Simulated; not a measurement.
LiTaO3:
```cif
data_Li6O18Ta6
_chemical_formula_sum 'Li6 Ta6 O18'
_space_group_name_H-M_alt 'R3c :H'
_space_group_IT_number 161
_space_group_name_Hall 'R 3 -2"c'
_cell_length_a 5.13575
_cell_length_b 5.13575
_cell_length_c 13.79573
_cell_angle_alpha 90.000
_cell_angle_beta 90.000
_cell_angle_gamma 120.000
loop_
_atom_site_label
_atom_site_type_symbol
_atom_site_symmetry_multiplicity
_atom_site_Wyckoff_symbol
_atom_site_fract_x
_atom_site_fract_y
_atom_site_fract_z
_atom_site_occupancy
Li1 Li 6 a 0.00000 0.00000 0.21735 1
Ta1 Ta 6 a 0.00000 0.00000 0.00047 1
O1 O 18 b 0.01030 0.38050 0.26466 1
```
(The calculation used a cell of 10 atoms; values per cell refer to that cell.)

Relaxed with r²SCAN.

Question: Tabulate the valence density and the electron localisation function along the shortest Ta–O contact (1.91 Å), r²SCAN in a plane-wave PAW code.

Answer: 

| distance from Ta (Å) | density (e/Å³) | ELF |
|---|---|---|
| 0.19 | 3.95 | 0.14 |
| 0.29 | 4.58 | 0.37 |
| 0.38 | 4.81 | 0.60 |
| 0.48 | 4.48 | 0.72 |
| 0.57 | 3.71 | 0.75 |
| 0.67 | 2.76 | 0.69 |
| 0.76 | 1.90 | 0.53 |
| 0.86 | 1.31 | 0.34 |
| 0.96 | 1.05 | 0.26 |
| 1.05 | 1.07 | 0.35 |
| 1.15 | 1.29 | 0.58 |
| 1.24 | 1.73 | 0.75 |
| 1.34 | 2.45 | 0.80 |
| 1.43 | 3.51 | 0.78 |
| 1.53 | 4.85 | 0.70 |
| 1.63 | 6.27 | 0.57 |
| 1.72 | 7.53 | 0.40 |

The density is the valence pseudo-density with augmentation charge, so density and ELF within about 1 Å of a nucleus are not all-electron values.

Symmetry was held in the r²SCAN relaxation; of distortions, only those at the zone centre were tested. The run is not spin-polarised. Scalar-relativistic: spin–orbit coupling is off unless named, which matters more the heavier the elements.

Potentials: the earlier of the program's two PAW sets.
